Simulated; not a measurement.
TiO₂:
Space group I4₁/amd, origin choice 1 (No. 141); a = b = 3.7985 Å, c = 9.7032 Å, α = β = γ = 90.00°

| atom | site | symmetry | x | y | z |
|---|---|---|---|---|---|
| Ti | 4a | -4m2 | 0.0000 | 0.0000 | 0.0000 |
| O | 8e | 2mm. | 0.0000 | 0.0000 | 0.2064 |
(The calculation used a cell of 6 atoms; values per cell refer to that cell.)

Relaxed at zero pressure with the unnamed program at the PBE level (PAW).

**Question.** The volume is lowered by 9 % and shape and atoms relax at that volume. What pressure results, and how do the axes share the change?

**Answer.** 18.1 GPa; a -1.1 %, b -1.1 %, c -6.9 %; the energy rises by 57 meV/atom.

**Question.** The gap sampled on the k-mesh is 2.14 eV before. And after?

**Answer.** 1.99 eV.

**Question.** Give the new structure.

**Answer.** 
Space group I4₁/amd, origin choice 1 (No. 141); a = 3.7558 Å, b = 3.7558 Å, c = 9.0320 Å, α = 90.00°, β = 90.00°, γ = 90.00°

| atom | site | symmetry | x | y | z |
|---|---|---|---|---|---|
| Ti | 4a | -4m2 | 0.0000 | 0.0000 | 0.0000 |
| O | 8e | 2mm. | 0.0000 | 0.0000 | 0.2159 |

The phase is kept; no other phase was compared at this pressure.

Space group I4_1/amd (anatase). The cell was relaxed with PBE under the symmetry of its start. No spin polarisation was allowed.

Potentials: the earlier of the program's two PAW sets.
